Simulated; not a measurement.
A starting guess for TlBr:

```
CELL_PARAMETERS angstrom
      3.95663     0.00000     0.00000
      0.00000     3.95663     0.00000
      0.00000     0.00000     3.95663
ATOMIC_POSITIONS crystal
  Tl 0.00000 0.00000 0.00000
  Br 0.50000 0.50000 0.50000
```

Problem. What pressure does DFT-PBE with PAW potentials find here?

Solution. 1.7 GPa.

Problem. Cell and atoms are relaxed under the start's symmetry. What changes?

Solution. The volume grows by 7.5 % and the energy changes by -12 meV/atom; space group Pm-3m. Structure at the end of this first relaxation, on a coarse k-mesh:
```
CELL_PARAMETERS angstrom
      4.05319     0.00000     0.00000
      0.00000     4.05319     0.00000
      0.00000     0.00000     4.05319
ATOMIC_POSITIONS crystal
  Tl 0.00000 0.00000 0.00000
  Br 0.50000 0.50000 0.50000
```

Symmetry was held in the PBE relaxation. Spin–orbit coupling is left out wherever it is not named.

Potentials: the later of the program's two PAW sets.
